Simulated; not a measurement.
## ThS3 (ReO3-type structure)

The computed numbers are results of PBEsol, scalar-relativistic (no spin polarisation) in a plane-wave PAW code at 420 eV, Γ-centred 6×6×6 mesh, 0.05 eV Gaussian smearing; PAW files: the program's generated set soft_2.

```
CELL_PARAMETERS angstrom
5.50698 0.00000 0.00000
0.00000 5.50698 0.00000
0.00000 0.00000 5.50698
ATOMIC_POSITIONS crystal
Th 0.00000 0.00000 0.00000
S 0.50000 0.00000 0.00000
S 0.00000 0.00000 0.50000
S 0.00000 0.50000 0.00000
```

The cell came from substitution into a structure type; no database entry of this phase was matched, which doesn't show that none exists. The ideal cubic cell shuts out tilts of the octahedra, which such structures often take.

The pressure at this geometry is -1.6 GPa.

Problem. Which orbitals carry the states at the Fermi level, and how many states are there?

Solution. Within 0.1 eV of it: S 3p 94 % (shares among the projected shells). The density of states at the Fermi level is about 4.6 states/eV per cell, averaged over 0.3 eV.

Density of states (tetrahedra, averaged over 0.5 eV; states/eV per cell of 4 atoms; energy in eV from the Fermi level; projections on Löwdin-orthogonalised atomic orbitals, summed over sites):

| E | total | S 3p | Th 5f | Th 6d | Th 7s | Th 6p |
| --- | --- | --- | --- | --- | --- | --- |
| -2.60 | 2.6 | 1.7 | 0.0 | 0.5 | 0.3 | 0.0 |
| -2.10 | 2.7 | 1.9 | 0.0 | 0.6 | 0.1 | 0.0 |
| -1.60 | 5.7 | 4.3 | 0.1 | 1.2 | 0.0 | 0.1 |
| -1.10 | 7.1 | 5.6 | 0.2 | 1.1 | 0.0 | 0.1 |
| -0.60 | 7.9 | 6.8 | 0.5 | 0.3 | 0.0 | 0.2 |
| -0.10 | 7.5 | 6.8 | 0.6 | 0.1 | 0.0 | 0.1 |
| 0.40 | 2.4 | 2.4 | 0.1 | 0.0 | 0.0 | 0.0 |
| 0.90 | 0.0 | 0.0 | 0.0 | 0.0 | 0.0 | 0.0 |
| 1.40 | 0.0 | 0.0 | 0.0 | 0.0 | 0.0 | 0.0 |
| 1.90 | 0.0 | 0.0 | 0.0 | 0.0 | 0.0 | 0.0 |
| 2.40 | 0.0 | 0.0 | 0.0 | 0.0 | 0.0 | 0.0 |
| 2.90 | 0.1 | 0.0 | 0.0 | 0.1 | 0.0 | 0.0 |
| 3.40 | 3.0 | 0.1 | 0.8 | 2.0 | 0.0 | 0.0 |
| 3.90 | 14.3 | 0.3 | 12.0 | 1.3 | 0.0 | 0.0 |
| 4.40 | 9.1 | 0.6 | 7.9 | 0.3 | 0.0 | 0.0 |
| 4.90 | 5.6 | 0.8 | 3.2 | 1.4 | 0.0 | 0.0 |

A formal count (Th⁴⁺, S²⁻) falls 2 electrons a formula unit short of closing the anions' shells, so the anion bands keep holes, which fits the metal found.

Scalar-relativistic only: spin–orbit splittings of the heavy atoms' levels are missing.

Run time: the PBEsol single point behind this (4 atoms in its input) took 6.4 s of wall time on 4 threads (processor not recorded). The program was a development build.
